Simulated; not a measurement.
Run, LuSnRh

The input, for the program (plane waves, PAW):

```yaml
crystal:
  lattice:
    - [6.97411, 0.0, 0.0]
    - [0.0, 4.365031, 0.0]
    - [0.0, 0.0, 7.757869]
  atoms:
    - { symbol: Sn, position: [0.788, 0.25, 0.607] }
    - { symbol: Sn, position: [0.712, 0.75, 0.107] }
    - { symbol: Sn, position: [0.288, 0.25, 0.893] }
    - { symbol: Sn, position: [0.212, 0.75, 0.393] }
    - { symbol: Rh, position: [0.155, 0.25, 0.561] }
    - { symbol: Rh, position: [0.345, 0.75, 0.061] }
    - { symbol: Rh, position: [0.655, 0.25, 0.939] }
    - { symbol: Rh, position: [0.845, 0.75, 0.439] }
    - { symbol: Lu, position: [0.506, 0.25, 0.301] }
    - { symbol: Lu, position: [0.994, 0.75, 0.801] }
    - { symbol: Lu, position: [0.006, 0.25, 0.199] }
    - { symbol: Lu, position: [0.494, 0.75, 0.699] }
  symmetry: { tolerance: 0.0003 }
kpoints:
  mp_grid: { grid: [5, 8, 5], shift: [0, 0, 0] }
  band_path:
    path:
      - [0.0, 0.0, 0.0]
      - [0.5, 0.0, 0.0]
      - [0.5, 0.5, 0.0]
      - [0.0, 0.5, 0.0]
      - [0.0, 0.0, 0.0]
      - [0.0, 0.0, 0.5]
      - [0.5, 0.0, 0.5]
      - [0.5, 0.5, 0.5]
      - [0.0, 0.5, 0.5]
      - [0.0, 0.0, 0.5]
      - [0.5, 0.0, 0.0]
    npoints: 6
magnetization:
  spin_polarized: false
scf:
  occupations: { method: gaussian, width: 0.2005 }
  lower_state_search: "off"
  max_iter: 200
hamiltonian:
  pseudopotentials: { kind: paw }
  xc: pbe
basis:
  ecutwfc: 420
  fft_grid_basis: typed
output:
  forces: true
  stress: true
  eigenvalues: true
  bader: true
  populations: true
  elf: true
  write_potential: true
  volumetric_format: npy
  dos:
    e_range: [-12, 8]
    de: 0.05
    projected: { site_lists: { Lu: [Lu], Rh: [Rh], Sn: [Sn] } }
checkpoint:
  read: saved_state
```

The saved state is an earlier solution for the same cell, perhaps on another mesh. 

Excerpt of what it printed:

```
SCF iter   1: F=—  Δρ=1.28e-3  dr2=2.64e-3
SCF iter   2: F=—  Δρ=7.28e-4  dr2=1.13e-3
SCF iter   3: F=—  Δρ=2.50e-4  dr2=9.67e-5
SCF iter   4: F=—  Δρ=1.64e-4  dr2=4.21e-5
SCF iter   5: F=—  Δρ=1.04e-4  dr2=1.65e-5
SCF iter   6: F=—  Δρ=3.55e-5  dr2=1.90e-6
SCF iter   7: F=—  Δρ=7.94e-6  dr2=1.01e-7
SCF iter   8: F=-108646.9333 eV  Δρ=3.62e-6  dr2=2.36e-8
Free energy (F): -108646.9333 eV
Harris-Foulkes:  -108646.9333 eV  (|F-HF|=1.98e-8)
Internal energy: -108646.8333 eV  (E = F + TS)
E sigma→0 (E₀):  -108646.8833 eV
Entropy (-TS):   -0.1000 eV (-8.330 meV/atom)
Fermi energy:    17.2356 eV
--- Forces (eV/Å), atoms counted from 1 ---
  atom   1  Sn    -0.9477     0.0000     0.4873
  atom   2  Sn     0.9477     0.0000     0.4873
  atom   3  Sn    -0.9477     0.0000    -0.4873
  atom   4  Sn     0.9477     0.0000    -0.4873
  atom   5  Rh     0.6098     0.0000     0.6159
  atom   6  Rh    -0.6098     0.0000     0.6159
  atom   7  Rh     0.6098     0.0000    -0.6159
  atom   8  Rh    -0.6098     0.0000    -0.6159
  atom   9  Lu    -0.2205     0.0000     0.1160
  atom  10  Lu     0.2205     0.0000     0.1160
  atom  11  Lu    -0.2205     0.0000    -0.1160
  atom  12  Lu     0.2205     0.0000    -0.1160
--- Stress (GPa, compression-positive) ---
        8.4148       0.0000       0.0000
        0.0000      12.8745       0.0000
        0.0000       0.0000       5.9720
  P = ⅓ Tr σ = 9.0871 GPa (90.871 kbar)
--- Bader charges: 12 sites ---
  site symbol  charge [e]  shift [e]
     0     Sn     -0.2763     0.0011
     1     Sn     -0.2763     0.0011
     2     Sn     -0.2763     0.0011
     3     Sn     -0.2763     0.0011
     4     Rh     -1.2352     0.0011
     5     Rh     -1.2352     0.0011
     6     Rh     -1.2352     0.0011
     7     Rh     -1.2352     0.0011
     8     Lu      1.5115     0.0000
     9     Lu      1.5115     0.0000
    10     Lu      1.5115     0.0000
    11     Lu      1.5115     0.0000
```

Origin: a known structure type with other elements, at an estimated volume, so it need not be a known compound. Caveats: wide smearing.

Cost: the run behind this (12 atoms in its input) took 4.4 min of wall time on one thread (processor not recorded). The program was a development build.
